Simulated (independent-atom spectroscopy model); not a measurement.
**X-ray reflectivity of Fe / SiO₂**

Model calculation of the specular X-ray reflectivity by Parratt recursion with Névot-Croce roughness and Henke factors; no beam divergence or background; θ is the grazing angle of incidence, not 2θ. Photon energy 8047.8 eV; layers from the top.

```csv
layer,density (g/cm³),thickness (nm),roughness of its top (nm)
Fe,7.73,1.9,0.63
SiO₂,2.2,substrate,0.63
```

| θ (°) | log₁₀ R |
| --- | --- |
| 0.1 | -0.04 |
| 0.15 | -0.06 |
| 0.2 | -0.10 |
| 0.25 | -0.70 |
| 0.3 | -1.00 |
| 0.35 | -1.21 |
| 0.4 | -1.37 |
| 0.45 | -1.51 |
| 0.5 | -1.64 |
| 0.55 | -1.76 |
| 0.6 | -1.88 |
| 0.65 | -1.99 |
| 0.7 | -2.10 |
| 0.75 | -2.20 |
| 0.8 | -2.31 |
| 0.85 | -2.41 |
| 0.9 | -2.52 |
| 0.95 | -2.62 |
| 1 | -2.73 |
| 1.05 | -2.84 |
| 1.1 | -2.95 |
| 1.15 | -3.06 |
| 1.2 | -3.17 |
| 1.25 | -3.29 |
| 1.3 | -3.41 |
| 1.35 | -3.53 |
| 1.4 | -3.65 |
| 1.45 | -3.78 |
| 1.5 | -3.92 |
| 1.55 | -4.05 |
| 1.6 | -4.19 |
| 1.65 | -4.34 |
| 1.7 | -4.49 |
| 1.75 | -4.65 |
| 1.8 | -4.81 |
| 1.85 | -4.98 |
| 1.9 | -5.16 |
| 1.95 | -5.35 |
| 2 | -5.55 |
| 2.05 | -5.77 |
| 2.1 | -5.99 |
| 2.15 | -6.23 |
| 2.2 | -6.49 |
| 2.25 | -6.76 |
| 2.3 | -7.02 |
| 2.35 | -7.24 |
| 2.4 | -7.36 |
| 2.45 | -7.38 |
| 2.5 | -7.36 |
| 2.55 | -7.33 |
| 2.6 | -7.31 |
| 2.65 | -7.31 |
| 2.7 | -7.33 |
| 2.75 | -7.36 |
| 2.8 | -7.40 |
| 2.85 | -7.45 |
| 2.9 | -7.52 |
| 2.95 | -7.59 |
| 3 | -7.67 |
| 3.05 | -7.76 |

The reflectivity stays below one half from 0.25° on. Away from its ends the grid shows 1 minimum deeper than 0.02 in log₁₀ R, and log₁₀ R is -7.8 at 3.05°.
